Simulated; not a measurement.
C:
```
CELL_PARAMETERS angstrom
      3.42943     0.00000     0.00000
      0.00000     3.42943     0.00000
      0.00000     0.00000    26.00000
ATOMIC_POSITIONS crystal
  C  0.80106 0.50000 0.50000
  C  0.19894 0.50000 0.50000
  C  0.50000 0.80106 0.50000
  C  0.50000 0.19894 0.50000
```
Free-standing layer in the xy plane with vacuum along z and no interaction between images.

Relaxed with r²SCAN+D4.

Q: All from r²SCAN+D4 (plane waves, PAW), unless another level is named. Give the electronic character.

A: metallic.

Q: What about the work function?

A: 4.79 eV.

Space group P4/mmm. The layer was typed in or built on a layer type; whether it exists free-standing was not checked. It is flat by the symmetry kept. Symmetry was held in the r²SCAN+D4 relaxation; whether a distortion lowers the energy is not shown.

Potentials: the later of the program's two PAW sets.
